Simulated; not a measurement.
Consider the following.

Al3Ni2:
```yaml
crystal:
  lattice:
    - [4.04296, 0.00000, 0.00000]
    - [-2.02148, 3.50131, 0.00000]
    - [0.00000, 0.00000, 4.90565]
  atoms:
    - { symbol: Al, position: [0.00000, 0.00000, 0.00000] }
    - { symbol: Al, position: [0.33333, 0.66667, 0.64761] }
    - { symbol: Al, position: [0.66667, 0.33333, 0.35239] }
    - { symbol: Ni, position: [0.33333, 0.66667, 0.14657] }
    - { symbol: Ni, position: [0.66667, 0.33333, 0.85343] }
```

This is the PBE-relaxed structure. x, y and z are the axes in which the lattice vectors are written.

### Question
All from plane-wave PAW PBE, unless another level is named. Give the bulk modulus (Birch–Murnaghan fit).

### Answer
132 GPa.

### Question
Next, the elastic constants (relaxed ions, GPa)?

### Answer
C11 = 241, C12 = 83.5, C13 = 63.7, C14 = -1.7, C33 = 288, C44 = 87.7.

Space group P-3m1 (La2O3 or Ni2Al3 type). The workflow started from a Materials Project entry (that database holds measured and hypothetical structures alike); the Crystallography Open Database copy checked does not list it. Its standing as an ambient phase is unchecked. The cell keeps a stress of up to 0.2 GPa. The cell was relaxed with PBE under the symmetry of its start; of distortions, only those at the zone centre were tested. The run is not spin-polarised. As this level gives no gap, shear constants depend on the k-mesh and smearing (Fermi–Dirac, 0.1 eV here).

Potentials: the later of the program's two PAW sets.
